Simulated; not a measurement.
Q: Each is relaxed and computed with an electronic-structure code at the r²SCAN level (PAW). Which is the only one with a gap?
A. MnCO3, R-3c (Mn on 6b, C on 6a, O on 18e)
B. Tb3GaC, anti-perovskite
C. NdC2, MoSi2 or CaC2 type
D. MnCoSi, Pnma (Mn on 4c, Co on 4c, Si on 4c)

A: A, MnCO3, R-3c (Mn on 6b, C on 6a, O on 18e). MnCO3: gap 3.45 eV (indirect); NdC2: metal; MnCoSi: metal; Tb3GaC: metal. The 4f shell is in the valence, and the state reached may lie above the lowest one. Spin orders computed, not proven ground states: MnCO3, R-3c (Mn on 6b, C on 6a, O on 18e) antiferromagnetic; NdC2, MoSi2 or CaC2 type ferromagnetic; MnCoSi, Pnma (Mn on 4c, Co on 4c, Si on 4c) ferromagnetic; Tb3GaC, anti-perovskite ferromagnetic. Standing as an ambient phase not checked: MnCO3, R-3c (Mn on 6b, C on 6a, O on 18e); NdC2, MoSi2 or CaC2 type; MnCoSi, Pnma (Mn on 4c, Co on 4c, Si on 4c); Tb3GaC, anti-perovskite. All cells were relaxed under the symmetry of their starts (and spin orders); stability against distortions was not tested throughout. No Hubbard U is applied. Scalar-relativistic: spin–orbit coupling is off unless named, which matters more the heavier the elements.

Potentials: the later of the program's two PAW sets.
